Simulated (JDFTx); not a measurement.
An input for a modified build of JDFTx (YSi(110), linear PCM (GLSSA13), water, 0.5 M NaCl; bohr, hartree) and the course of its log:

```
lattice \
  7.2445485577 0.0000000000 0.0000000000 \
  0.0000000000 10.7750873101 0.0000000000 \
  0.0000000000 0.0000000000 46.2982900533
coords-type Lattice
ion Si 0.7500000000 -0.0063078696 -0.1692322511 0
ion Si 0.2500000000 0.7636018145 -0.1489890095 0
ion Si 0.7500000000 0.2939663113 -0.0122442230 0
ion Si 0.2500000000 0.0345682403 0.0122442230 0
ion Si 0.7500000000 0.5649327371 0.1489890095 0
ion Si 0.2500000000 0.3348424212 0.1692322511 0
ion Y 0.2500000000 0.2644936148 -0.1038667480 0
ion Y 0.7500000000 0.7814540128 -0.0582654470 0
ion Y 0.2500000000 0.5470805388 0.0582654470 0
ion Y 0.7500000000 0.0640409368 0.1038667480 0
ion-species pseudo/si_pbe_v1.upf
ion-species pseudo/y_pbe_v1.4.upf
elec-cutoff 20 100
elec-ex-corr gga-PBE
coulomb-interaction Slab 001
coulomb-truncation-embed 0 0 0
kpoint-folding 6 4 1
elec-smearing Fermi 0.01
elec-n-bands 49
electronic-scf nIterations 100 energyDiffThreshold 1e-08
fluid LinearPCM
pcm-variant GLSSA13
fluid-solvent H2O
fluid-cation Na+ 0.5
fluid-anion Cl- 0.5
fluid-minimize nIterations 400 knormThreshold 1e-12
wavefunction read vac.wfns
elec-initial-eigenvals vac.eigenvals
dump-name f1.$VAR
dump End State Ecomponents EigStats BandEigs Forces ElecDensity IonicPositions Fillings Kpoints Dtot FluidDebug BoundCharge FluidDensity
```

```
[one cycle in 5 is shown, and the last three; fluid-solver lines are left out]
	FillingsUpdate:  mu: -0.169205033  nElectrons: 68.000000
SCF: Cycle:  0   F: -178.074898817608613   dF: -7.912e-05   |Residual|: 3.376e-03   |deigs|: 1.753e-05
	FillingsUpdate:  mu: -0.167050052  nElectrons: 68.000000
SCF: Cycle:  5   F: -178.075140890573920   dF: -3.375e-05   |Residual|: 3.888e-04   |deigs|: 9.371e-04
	FillingsUpdate:  mu: -0.165802145  nElectrons: 68.000000
SCF: Cycle: 10   F: -178.075186033718467   dF: -2.432e-05   |Residual|: 3.795e-04   |deigs|: 6.109e-04
	FillingsUpdate:  mu: -0.167420871  nElectrons: 68.000000
SCF: Cycle: 15   F: -178.075040361932963   dF: -8.940e-05   |Residual|: 2.317e-03   |deigs|: 4.106e-04
	FillingsUpdate:  mu: -0.168157644  nElectrons: 68.000000
SCF: Cycle: 20   F: -178.074942772567368   dF: +6.705e-05   |Residual|: 3.226e-03   |deigs|: 1.290e-04
	FillingsUpdate:  mu: -0.164066895  nElectrons: 68.000000
SCF: Cycle: 25   F: -178.075292911676939   dF: -6.349e-05   |Residual|: 1.070e-03   |deigs|: 1.232e-03
	FillingsUpdate:  mu: -0.164803966  nElectrons: 68.000000
SCF: Cycle: 30   F: -178.075249865469146   dF: +5.248e-05   |Residual|: 8.842e-04   |deigs|: 8.917e-04
	FillingsUpdate:  mu: -0.167049454  nElectrons: 68.000000
SCF: Cycle: 35   F: -178.075119267306576   dF: +6.606e-05   |Residual|: 1.430e-03   |deigs|: 1.260e-03
	FillingsUpdate:  mu: -0.166549993  nElectrons: 68.000000
SCF: Cycle: 40   F: -178.075173871135490   dF: -3.868e-06   |Residual|: 5.987e-04   |deigs|: 2.542e-05
	FillingsUpdate:  mu: -0.164561615  nElectrons: 68.000000
SCF: Cycle: 45   F: -178.075288319905866   dF: +4.485e-05   |Residual|: 6.812e-04   |deigs|: 6.148e-04
	FillingsUpdate:  mu: -0.163170766  nElectrons: 68.000000
SCF: Cycle: 50   F: -178.075407336476786   dF: -1.755e-04   |Residual|: 1.004e-03   |deigs|: 2.480e-03
	FillingsUpdate:  mu: -0.167912363  nElectrons: 68.000000
SCF: Cycle: 55   F: -178.074977234400166   dF: +1.833e-04   |Residual|: 3.297e-03   |deigs|: 1.009e-03
	FillingsUpdate:  mu: -0.162165344  nElectrons: 68.000000
SCF: Cycle: 60   F: -178.075501196225474   dF: -2.306e-04   |Residual|: 1.404e-03   |deigs|: 2.921e-03
	FillingsUpdate:  mu: -0.164718417  nElectrons: 68.000000
SCF: Cycle: 65   F: -178.075286646819109   dF: -1.009e-05   |Residual|: 4.432e-04   |deigs|: 1.628e-04
	FillingsUpdate:  mu: -0.163319113  nElectrons: 68.000000
SCF: Cycle: 70   F: -178.075378070706989   dF: -2.528e-05   |Residual|: 1.078e-03   |deigs|: 3.846e-04
	FillingsUpdate:  mu: -0.162164871  nElectrons: 68.000000
SCF: Cycle: 75   F: -178.075479174293150   dF: -7.720e-05   |Residual|: 1.595e-03   |deigs|: 1.019e-03
	FillingsUpdate:  mu: -0.166359143  nElectrons: 68.000000
SCF: Cycle: 80   F: -178.075177936805460   dF: -5.350e-05   |Residual|: 6.613e-04   |deigs|: 3.741e-04
	FillingsUpdate:  mu: -0.165563611  nElectrons: 68.000000
SCF: Cycle: 85   F: -178.075225807710780   dF: -5.381e-05   |Residual|: 2.962e-04   |deigs|: 1.156e-03
	FillingsUpdate:  mu: -0.167086047  nElectrons: 68.000000
SCF: Cycle: 90   F: -178.075114687703604   dF: +3.441e-06   |Residual|: 1.578e-03   |deigs|: 3.428e-05
	FillingsUpdate:  mu: -0.165102491  nElectrons: 68.000000
SCF: Cycle: 95   F: -178.075232538942998   dF: -7.944e-05   |Residual|: 6.996e-04   |deigs|: 1.645e-03
	FillingsUpdate:  mu: -0.163765088  nElectrons: 68.000000
SCF: Cycle: 97   F: -178.075312015552896   dF: -2.040e-05   |Residual|: 1.173e-03   |deigs|: 2.643e-04
	FillingsUpdate:  mu: -0.163761196  nElectrons: 68.000000
SCF: Cycle: 98   F: -178.075313134199490   dF: -1.119e-06   |Residual|: 1.183e-03   |deigs|: 3.847e-06
	FillingsUpdate:  mu: -0.163740964  nElectrons: 68.000000
SCF: Cycle: 99   F: -178.075314803746892   dF: -1.670e-06   |Residual|: 1.199e-03   |deigs|: 2.081e-05
SCF: None of the convergence criteria satisfied after 100 iterations.
IonicMinimize: Iter:   0  F: -178.075314803746892  |grad|_K:  0.000e+00
IonicMinimize: Converged (|grad|_K<1.000000e-04).
```

This run gave no converged result. The electronic loop ended without meeting its threshold, so the last energy, levels and forces aren't results.
